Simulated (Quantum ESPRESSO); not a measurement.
Band energies of CsICl₂

```
CELL_PARAMETERS angstrom
      3.10569     1.79307     4.10197
     -3.10569     1.79307     4.10197
      0.00000    -3.58614     4.10197
ATOMIC_POSITIONS crystal
  Cl 0.70632 0.70632 0.70632
  Cl 0.29368 0.29368 0.29368
  I  0.50000 0.50000 0.50000
  Cs 0.00000 0.00000 0.00000
```

PBEsol (pw.x of Quantum ESPRESSO, ONCV potentials, with spin-orbit coupling); path ΓLB1,BZΓX,QFP1Z,LP; energies in eV from the valence-band maximum.

```
k (1/Å)  point  band 30  band 31  band 32  band 33  band 34  band 35  band 36  band 37
-------  -----  -------  -------  -------  -------  -------  -------  -------  -------
0.00         Γ    -0.91     2.61     2.61     4.71     4.71     5.07     5.07     5.09
0.38              -0.56     2.35     2.35     5.90     5.90     5.97     5.97     5.99
0.64         L    -0.35     2.25     2.25     6.58     6.58     6.64     6.64     6.80
0.88              -0.32     2.24     2.24     6.03     6.03     6.24     6.24     6.29
1.23        B1    -0.15     2.26     2.26     5.85     5.85     6.28     6.28     6.47
1.23         B    -0.15     2.26     2.26     5.85     5.85     6.28     6.28     6.47
1.65         Z     0.00     2.28     2.28     6.26     6.26     6.79     6.79     7.09
1.98              -0.42     2.15     2.15     5.53     5.53     6.28     6.28     6.35
2.41         Γ    -0.91     2.61     2.61     4.71     4.71     5.07     5.07     5.09
2.72              -0.77     2.55     2.55     5.32     5.32     5.69     5.69     5.78
3.12              -0.27     2.42     2.42     5.67     5.67     5.79     5.79     6.45
3.22         X    -0.16     2.41     2.41     5.49     5.49     5.61     5.61     6.55
3.22         Q    -0.16     2.41     2.41     5.49     5.49     5.61     5.61     6.55
3.43         F    -0.05     2.41     2.41     5.20     5.20     5.53     5.53     6.47
3.77        P1    -0.11     2.26     2.26     5.93     5.93     6.20     6.20     6.83
3.86              -0.06     2.27     2.27     6.12     6.12     6.59     6.59     6.63
4.13         Z     0.00     2.28     2.28     6.26     6.26     6.79     6.79     7.09
4.13         L    -0.35     2.25     2.25     6.58     6.58     6.64     6.64     6.80
4.37              -0.31     2.40     2.40     6.25     6.25     6.55     6.55     6.67
4.68         P    -0.11     2.26     2.26     5.93     5.93     6.20     6.20     6.83
```

The PBEsol gap is indirect, 2.06 eV, from Z to 57 % of the way from Z to Γ; the smallest direct gap is 2.28 eV.

Geometry relaxed with PBEsol.
